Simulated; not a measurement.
Input file for the program:

Input:
```yaml
crystal:
  lattice:
    - [0.0, 2.8528181084, 2.8528181084]
    - [2.8528181084, 0.0, 2.8528181084]
    - [2.8528181084, 2.8528181084, 0.0]
  atoms:
    - { symbol: Li, position: [0.25, 0.25, 0.25] }
    - { symbol: Li, position: [0.75, 0.75, 0.75] }
    - { symbol: S, position: [0.0, 0.0, 0.0] }
kpoints:
  mp_grid: { grid: [8, 8, 8] }
basis: { xc_grid: 2 }
hamiltonian:
  xc: pbe
  pseudopotentials: { kind: paw }
scf:
  occupations: { method: gaussian, width: 0.01 }
relax:
  f_tol: 0.01
  max_steps: 60
  cell: { stress_tol: 0.015 }
output: { eigenvalues: true }
```

Output (shortened):

```
Pseudopotential: Li, paw, valence charge 3
Pseudopotential: S, paw, valence charge 6
Functional definition: PBE
Crystal: 3 atoms, lattice volume = 46.436 Å³
Basis set: ecut = 420 eV, 893 PW (Γ), exchange–correlation on 54×54×54 points (8 copies of the dense FFT grid, shifted against one another)
Bands: 10, of which v1, the nominal top of the filled ones, is band 6 counted from 1 (5 counted from 0)
Symmetry: 48 space group operations
Space group: Fm-3m (ITA 225), of the structure as read, at distance tolerance 3.6e-5 Å
k-points: 29 of 512
SCF iter   1: F=—  HF=-1315.506679 eV  |F-HF|=—  |Δ(HF+E_count)|=         —  Δρ=3.57e-4  dr2=6.58e-5  ethr=1.77e-3  ⟨swp⟩=5.1  Hψ=1819  notcnv=0
preconditioner: auto → none
SCF iter   2: F=—  HF=-1315.506278 eV  |F-HF|=—  |Δ(HF+E_count)|=   4.01e-4  Δρ=3.55e-4  dr2=9.53e-5  ethr=5.48e-7  ⟨swp⟩=2.6  Hψ=812  notcnv=0
SCF iter   3: F=—  HF=-1315.506265 eV  |F-HF|=—  |Δ(HF+E_count)|=   1.31e-5  Δρ=1.68e-4  dr2=1.88e-5  ethr=5.48e-7  ⟨swp⟩=2.3  Hψ=382  notcnv=0
SCF iter   4: F=—  HF=-1315.506281 eV  |F-HF|=—  |Δ(HF+E_count)|=   1.53e-5  Δρ=6.90e-5  dr2=3.59e-6  ethr=1.56e-7  ⟨swp⟩=2.0  Hψ=416  notcnv=0
SCF iter   5: F=—  HF=-1315.506280 eV  |F-HF|=—  |Δ(HF+E_count)|=   9.14e-7  Δρ=3.16e-5  dr2=7.55e-7  ethr=2.99e-8  ⟨swp⟩=1.8  Hψ=376  notcnv=0
SCF iter   6: F=-1315.506279 eV  HF=-1315.506280 eV  |F-HF|=6.59e-8  |Δ(HF+E_count)|=   2.20e-7  Δρ=1.08e-5  dr2=8.76e-8  ethr=8.33e-10  ⟨swp⟩=2.3  Hψ=1000  notcnv=0
SCF 1 converged in 6 iterations: F = -1315.506279 eV  dr2 = 8.76e-8
relax step   1: F+E_penalty+E_count = -1315.50627948 eV  Δ(F+E_penalty+E_count) = +0.000e0 eV  max|allowed force component| = 1.542e-17 eV/Å  Δτ_max = 0.0000 Å  P = +0.001 GPa  Ω = 46.436 Å³  (6 SCF iters, dr2 threshold 1.00e-7 eV, accepted)
Crystal: 3 atoms, lattice volume = 46.436 Å³
iter 1 solved again at ethr=6.61e-7 eV; its pass at ethr=3.10e-3 eV (dr2=7.93e-5 eV) is discarded
SCF iter   1: F=—  HF=-1315.506427 eV  |F-HF|=—  |Δ(HF+E_count)|=         —  Δρ=1.02e-5  dr2=7.86e-8  ethr=6.61e-7  ⟨swp⟩=2.1  Hψ=2552  notcnv=0
preconditioner: auto → none
SCF iter   2: F=—  HF=-1315.506280 eV  |F-HF|=—  |Δ(HF+E_count)|=   1.48e-4  Δρ=1.73e-6  dr2=7.95e-10  ethr=6.55e-10  ⟨swp⟩=2.1  Hψ=468  notcnv=0
SCF iter   3: F=—  HF=-1315.506280 eV  |F-HF|=—  |Δ(HF+E_count)|=  6.67e-10  Δρ=9.40e-7  dr2=1.83e-10  ethr=6.62e-12  ⟨swp⟩=2.4  Hψ=424  notcnv=0
SCF iter   4: F=-1315.506280 eV  HF=-1315.506280 eV  |F-HF|=2.27e-13  |Δ(HF+E_count)|=  3.61e-10  Δρ=7.68e-8  dr2=2.34e-12  ethr=1.00e-12  ⟨swp⟩=3.7  Hψ=1230  notcnv=0
SCF 2 converged in 4 iterations: F = -1315.506280 eV  dr2 = 2.34e-12
relax step   2: F+E_penalty+E_count = -1315.50627952 eV  Δ(F+E_penalty+E_count) = -3.776e-8 eV  max|allowed force component| = 1.234e-17 eV/Å  Δτ_max = 0.0000 Å  P = +0.002 GPa  Ω = 46.436 Å³  stress off target by 1.58e-3 GPa  SCF on the basis re-selected at …
basis re-selected at this cell: Δ(F+E_penalty+E_count) = -3.776e-8 eV, ΔP = +0.000 GPa vs the last step
the relaxation is at rest under the 48 symmetry operations that the run kept from its start: a minimum is not shown …
SCF converged after 4 iterations
Stability not checked: this state was not tested for a lower state beside it, because too few of the mixer's solves of this state at the end of the SCF gave a …
Free energy (F): -1315.506280 eV
Harris-Foulkes:  -1315.506280 eV  (|F-HF|=2.27e-13)
Internal energy: -1315.506280 eV  (E = F + TS)
E sigma→0 (E₀):  -1315.506280 eV
Fermi energy:    4.008305 eV
--- Per-component energies (eV) ---
  E_band       = -178.171645
  E_kinetic    = 152.609336
  E_local      = -369.654171  (includes V_loc(G=0)·N_el)
  E_nonlocal   = -38.086172
  E_hartree    = 112.327464
  E_xc         = -120.178308
  E_vxc        = -117.195529  (∫ρ·V_xc dr)
  E_paw        = -642.493120  (= ΣΔE_a)
  E_vpaw       = -30.500105  (= ΣTr[D̂ρ^β])
  E_aug_tail   = 0.000050  (compensation charges beyond the density's cutoff)
  E_ewald      = -410.031358
  E_smearing   =  0.000000  (= −TS)
  E_closure    =  0.000000  (closes the sum)
  Σ components = -1315.506280   (vs F -1315.506280, Δ=0.00e0)
  [band-id]    e_kinetic+e_local+e_nonlocal+2·e_hartree+e_vxc+e_vpaw+e_augmentation_tail = -178.171663   (vs E_band -178.171645, Δ=-1.79e-5)
--- Forces (eV/Å), atoms counted from 1 ---
  atom   1  Li     0.00000000     0.00000000     0.00000000
  atom   2  Li     0.00000000     0.00000000     0.00000000
  atom   3  S      0.00000000     0.00000000     0.00000000
  max |Σ_I F_I| component: 3.70e-17 eV/Å
--- Stress (GPa, compression-positive) ---
        0.001580       0.000000       0.000000
        0.000000       0.001580       0.000000
        0.000000       0.000000       0.001580
  P = ⅓ Tr σ = 0.0016 GPa (0.016 kbar)
--- Band table (eV; the first three rows and the last of 29) ---
  k-point 0: bands = ["-41.8548", "-41.8128", "-8.7021", "2.3115", "2.3115", "2.3115", "6.5570", "8.5287", "8.5287", "8.5287"]
  k-point 1: bands = ["-41.8530", "-41.8143", "-8.6458", "1.7182", "2.2244", "2.2244", "6.9893", "8.7622", "8.7622", "8.8730"]
  k-point 2: bands = ["-41.8482", "-41.8186", "-8.5016", "0.6331", "2.0356", "2.0356", "7.6596", "9.0855", "9.0855", "9.7053"]
  k-point 28: bands = ["-41.8327", "-41.8327", "-8.1364", "0.4943", "0.4943", "0.5673", "7.7805", "9.5851", "11.1524", "11.1524"]
--- Relaxed structure (1 steps of the walk, 1 accepted, 1 SCFs on fresh bases) ---
  F+E_penalty+E_count = -1315.50627952 eV   max|allowed force component| = 1.234e-17 eV/Å   (the final SCF, on the basis selected at the relaxed cell)
  cell:  # Å, volume = 46.4357 Å³
    - [0.0, 2.8528181084, 2.8528181084]
    - [2.8528181084, 0.0, 2.8528181084]
    - [2.8528181084, 2.8528181084, 0.0]
  atoms:
    - { symbol: Li, position: [0.25, 0.25, 0.25] }
    - { symbol: Li, position: [0.7499999999999999, 0.7499999999999999, 0.7499999999999999] }
    - { symbol: S, position: [0.0, 0.0, 0.0] }
```

Cost: very roughly 1.4 core-seconds on shared cores.

Symmetry was held in the PBE relaxation.

Potentials: the later of the program's two PAW sets.

The program is a plane-wave DFT code.
